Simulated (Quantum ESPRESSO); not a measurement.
# Band energies of InP

```
CELL_PARAMETERS angstrom
      4.15177     0.00000     0.00000
     -2.07588     3.59554     0.00000
      0.00000     0.00000     6.81043
ATOMIC_POSITIONS crystal
  P  0.66667 0.33333 0.87482
  P  0.33333 0.66667 0.37482
  In 0.66667 0.33333 0.50018
  In 0.33333 0.66667 0.00018
```

norm-conserving PBE (Quantum ESPRESSO, 70 Ry, without SOC); path ΓMKΓALHA,LM,KH; energies in eV from the valence-band maximum.

```
k (1/Å)  point  band 14  band 15  band 16  band 17  band 18  band 19  band 20  band 21
-------  -----  -------  -------  -------  -------  -------  -------  -------  -------
0.00         Γ    -1.02    -1.02    -0.10     0.00     0.00     0.72     1.22     3.95
0.22              -2.00    -1.28    -1.27    -0.27    -0.16     1.70     2.03     3.72
0.44              -3.27    -2.81    -1.77    -0.80    -0.54     2.19     2.42     4.14
0.76              -4.69    -3.53    -2.28    -1.82    -0.96     1.88     2.55     3.72
0.87         M    -4.88    -3.47    -2.32    -1.94    -1.00     1.85     2.54     3.68
1.00              -4.88    -3.46    -2.53    -1.97    -1.25     2.24     2.86     3.47
1.38         K    -5.24    -3.87    -2.54    -2.54    -2.30     2.61     4.28     4.28
1.58              -4.72    -3.54    -3.08    -2.01    -1.94     2.88     3.79     4.14
1.88              -3.30    -3.26    -2.31    -1.01    -0.94     2.84     3.18     3.81
2.08              -2.47    -1.94    -1.48    -0.42    -0.38     2.10     2.47     3.58
2.29              -1.30    -1.09    -0.45    -0.13    -0.04     1.11     1.47     3.86
2.39         Γ    -1.02    -1.02    -0.10     0.00     0.00     0.72     1.22     3.95
2.62              -1.63    -0.89    -0.89    -0.18    -0.18     1.38     1.80     4.11
2.85         A    -3.48    -0.56    -0.56    -0.56    -0.56     1.80     1.80     4.55
3.14              -3.70    -1.62    -1.62    -0.93    -0.93     2.66     2.66     4.03
3.33              -4.42    -1.97    -1.97    -1.33    -1.33     2.34     2.34     3.99
3.63              -5.58    -1.82    -1.82    -1.72    -1.72     1.81     1.81     3.36
3.72         L    -5.69    -1.80    -1.80    -1.75    -1.75     1.77     1.77     3.31
3.82              -5.68    -2.05    -2.05    -1.64    -1.64     1.92     1.92     3.41
4.13              -5.65    -3.13    -3.13    -1.46    -1.46     2.52     2.52     4.68
4.23         H    -5.66    -3.22    -3.22    -1.44    -1.44     2.54     2.54     4.68
4.33              -5.63    -3.14    -3.14    -1.47    -1.47     2.54     2.54     4.70
4.53              -5.23    -2.59    -2.59    -1.66    -1.66     2.70     2.70     4.50
4.83              -4.03    -1.84    -1.84    -1.38    -1.38     3.06     3.06     3.83
5.03              -3.56    -1.23    -1.23    -0.78    -0.78     2.48     2.48     4.05
5.24         A    -3.48    -0.56    -0.56    -0.56    -0.56     1.80     1.80     4.55
5.24         L    -5.69    -1.80    -1.80    -1.75    -1.75     1.77     1.77     3.31
5.47              -5.21    -2.88    -2.16    -1.58    -1.24     1.77     1.97     3.89
5.70         M    -4.88    -3.47    -2.32    -1.94    -1.00     1.85     2.54     3.68
5.70         K    -5.24    -3.87    -2.54    -2.54    -2.30     2.61     4.28     4.28
5.88              -5.41    -3.76    -2.52    -2.18    -2.18     3.01     3.68     3.68
6.16         H    -5.66    -3.22    -3.22    -1.44    -1.44     2.54     2.54     4.68
```

The PBE gap is direct, 0.72 eV at Γ.

Spin-orbit splittings are left out.

Geometry relaxed with PBEsol.

This is not the ordinary phase of the substance; no match was found in the copy of COD used, and its stability was not checked.
